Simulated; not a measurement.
GeO$_{2}$ (rutile, P4_2/mnm) at seven volumes, the unnamed program at the r²SCAN level (PAW), shape and atoms relaxed at each. One row is withheld.

| V (Å³/atom) | P (GPa) | gap on the k-mesh (eV) |
|---|---|---|
| 8.477 | 29.75 | 3.83 |
| 8.757 | ? | ? |
| 9.036 | 8.13 | 2.89 |
| 9.315 | 0.00 | 2.49 |
| 9.595 | -6.58 | 2.15 |
| 9.874 | -11.78 | 1.87 |
| 10.154 | -15.68 | 1.65 |

Question: Fit the shown pressures and predict the withheld one.

Answer: P = (3/2)B₀(x^(7/2) − x^(5/2))[1 + (3/4)(B′ − 4)(x − 1)] with x = (V₀/V)^(2/3). Least squares on the six rows gives V₀ = 9.315 Å³/atom, B₀ = 238 GPa, B′ = 6.02. At V = 8.757, x = 1.0420 and P = 17.70 GPa. The run itself gave 17.97 GPa.

Question: Do the same for the gap.

Answer: A parabola in y = ln(V/V₀) gives E_g = 2.49 + (-11.9)y + (24)y² eV; at y = -0.0618 that is 3.32 eV. The run gave 3.34 eV.

All cells were relaxed with r²SCAN under the rutile symmetry. Distortions were tested only at the zone centre and only at the zero-pressure volume, so the compressed cells may be unstable towards the CaCl₂-type structure. Spin–orbit coupling is left out wherever it is not named.

Potentials: the earlier of the program's two PAW sets. The files were generated under PBE; for other functionals the program regenerates the frozen cores, and for LDA and PBEsol the local potential too.
